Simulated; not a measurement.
A starting guess for Na:

```xyz
1
Lattice="-2.1150 2.1150 2.1150 2.1150 -2.1150 2.1150 2.1150 2.1150 -2.1150" Properties=species:S:1:pos:R:3 pbc="T T T"
Na     0.0000     0.0000     0.0000
```

What pressure does plane-wave PAW PBEsol find here?

-0.3 GPa.

Cell and atoms are relaxed under the start's symmetry. What changes?

The volume shrinks by 4.4 % and the energy changes by -2 meV/atom; space group Im-3m. Structure at the end of this first relaxation, on a coarse k-mesh:
```xyz
1
Lattice="-2.0832 2.0832 2.0832 2.0832 -2.0832 2.0832 2.0832 2.0832 -2.0832" Properties=species:S:1:pos:R:3 pbc="T T T"
Na     0.0000     0.0000     0.0000
```

Symmetry was held in the PBEsol relaxation.

Potentials: the earlier of the program's two PAW sets. The files were generated under PBE; for other functionals the program regenerates the frozen cores, and for LDA and PBEsol the local potential too.
